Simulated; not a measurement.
CdTe:
```xyz
2
Lattice="3.7028 0.0000 0.0000 0.0000 3.7028 0.0000 0.0000 0.0000 3.7028" Properties=species:S:1:pos:R:3 pbc="T T T"
Cd     0.0000     0.0000     0.0000
Te     1.8514     1.8514     1.8514
```

Relaxed with PBEsol. Special points in fractions of this cell's reciprocal vectors: Γ (0.000, 0.000, 0.000); X (0.000, 0.500, 0.000); M (0.500, 0.500, 0.000); R (0.500, 0.500, 0.500).

Problem. List the band energies nearest the Fermi level at these points for PBEsol in a plane-wave PAW code.

Solution. In eV from the Fermi level; about four levels below and three above (degenerate sets whole), none deeper than 8.9 eV; … stands for higher levels left out; points with the same levels are listed once.

| k | below | above |
|---|---|---|
| Γ | -1.09 -1.09 -1.09 -1.03 | 4.84 4.84 … |
| X | -8.49 -8.49 -8.30 -6.25 | 0.44 0.44 2.89 |
| M | -7.83 -4.62 -4.62 -2.17 | 0.72 6.59 6.59 |
| R | -8.16 -8.16 -2.37 -2.37 -2.37 | 0.42 0.68 0.68 0.68 |

Space group Pm-3m (CsCl type). The start of the workflow was typed in or built on a structure type; neither database checked (COD, Materials Project) lists it. It is not the phase usual at ambient conditions (space group No. 216). Symmetry was held in the PBEsol relaxation. At this level the phase is mechanically unstable. Scalar-relativistic: spin–orbit coupling is off unless named, which matters more the heavier the elements.

Potentials: the earlier of the program's two PAW sets. The files were generated under PBE; for other functionals the program regenerates the frozen cores, and for LDA and PBEsol the local potential too.
